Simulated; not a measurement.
An input:

Input:
```yaml
crystal:
  lattice:
    - [3.7041859232, 0.0, 0.0]
    - [0.0, 3.7041859232, 0.0]
    - [0.0, 0.0, 6.1244822942]
  atoms:
    - { symbol: Li, position: [0.0, 0.5, 0.6680077808] }
    - { symbol: Li, position: [0.5, 0.0, 0.3319922192] }
    - { symbol: Co, position: [0.5, 0.5, 0.0] }
    - { symbol: Co, position: [0.0, 0.0, 0.0] }
    - { symbol: As, position: [0.5, 0.0, 0.7712172278] }
    - { symbol: As, position: [0.0, 0.5, 0.2287827722] }
kpoints:
  mp_grid: { grid: [11, 11, 7] }
hamiltonian:
  xc: r2scan
  pseudopotentials: { kind: paw }
scf:
  occupations: { method: gaussian, width: 0.05 }
relax:
  f_tol: 0.01
  max_steps: 60
  cell: { stress_tol: 0.015 }
output: { eigenvalues: true }
```

Q: How many symmetry operations and irreducible k-points will the run report?

A: 16 operations, 84 of 847 k-points.

Q: With a cutoff of 500 eV, how many plane waves at Γ?

A: 2127.

It took roughly 80 core-seconds on shared server cores.

Space group P4/nmm. The first step of the workflow began from a Materials Project structure, measured or hypothetical; the Crystallography Open Database copy checked does not list it. Whether it is the stable phase at ambient conditions was not checked. Symmetry was held in the r²SCAN relaxation; whether a distortion lowers the energy is not shown. The run is not spin-polarised.

Potentials: the later of the program's two PAW sets.

The program is a plane-wave DFT code.
